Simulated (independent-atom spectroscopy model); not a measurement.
## X-ray reflectivity of HfN / Si

Model calculation of the specular X-ray reflectivity by Parratt recursion with Névot-Croce roughness and Henke factors; no beam divergence or background; θ is the grazing angle of incidence, not 2θ. Photon energy 10000 eV; layers from the top.

```
layer  density (g/cm³)  thickness (nm)  roughness of its top (nm)
  HfN            13.69            7.06                       0.48
   Si             2.33       substrate                       0.11
```

(θ (°), log₁₀ R): (0.100, -0.04), (0.150, -0.06), (0.200, -0.11), (0.250, -0.17), (0.300, -0.25), (0.350, -0.37), (0.400, -0.55), (0.450, -0.82), (0.500, -1.19), (0.550, -1.74), (0.600, -2.62), (0.650, -2.88), (0.700, -2.35), (0.750, -2.16), (0.800, -2.14), (0.850, -2.24), (0.900, -2.43), (0.950, -2.73), (1.000, -3.23), (1.050, -4.27), (1.100, -4.32), (1.150, -3.52), (1.200, -3.24), (1.250, -3.15), (1.300, -3.17), (1.350, -3.27), (1.400, -3.47), (1.450, -3.79), (1.500, -4.29), (1.550, -4.85), (1.600, -4.52), (1.650, -4.15), (1.700, -3.97), (1.750, -3.91), (1.800, -3.93), (1.850, -4.04), (1.900, -4.21), (1.950, -4.45), (2.000, -4.73), (2.050, -4.86)

The reflectivity stays below one half from 0.35° on. Away from its ends the grid shows 3 minima deeper than 0.02 in log₁₀ R, and log₁₀ R is -4.9 at 2.05°.
